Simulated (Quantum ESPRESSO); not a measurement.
```
CELL_PARAMETERS angstrom
      0.00000     4.26835     4.26835
      4.26835     0.00000     4.26835
      4.26835     4.26835     0.00000
ATOMIC_POSITIONS crystal
  Ca 0.50000 0.50000 0.50000
  Zr 0.00000 0.00000 0.00000
  F  0.76381 0.23619 0.23619
  F  0.23619 0.76381 0.76381
  F  0.23619 0.76381 0.23619
  F  0.76381 0.23619 0.76381
  F  0.23619 0.23619 0.76381
  F  0.76381 0.76381 0.23619
```
Geometry: a computed entry of the Materials Project; it was not checked against measured cells. It is CaZrF6 in Fm-3m; whether this form has been observed was not checked. Stability against distortions was not tested. The run has no spin polarisation.

A lattice sum over point charges, one formal value an element (Ca +2, Zr +4, F -1), with no Sternheimer factor, costs far less than a self-consistent run. Taken along the main axis of each site's self-consistent tensor, it gives:

```csv
site,"V along that axis, point charges (a.u.)"
"F (atoms 3, 4, 5, 6, 7, 8)",0.169
```

### Question
How do the values of a PBE PAW density (pw.x of a modified build of Quantum ESPRESSO, JTH datasets) with the all-electron reconstruction of Petrilli and co-workers compare?

### Answer
```tsv
site	Vzz, PAW (a.u.)	PAW over point charges
F	0.429	2.5
```
  Cores are frozen. Against all-electron runs on small test molecules, this scheme's |Vzz| missed by −6 to +4 % (−29 % in KF) on F.
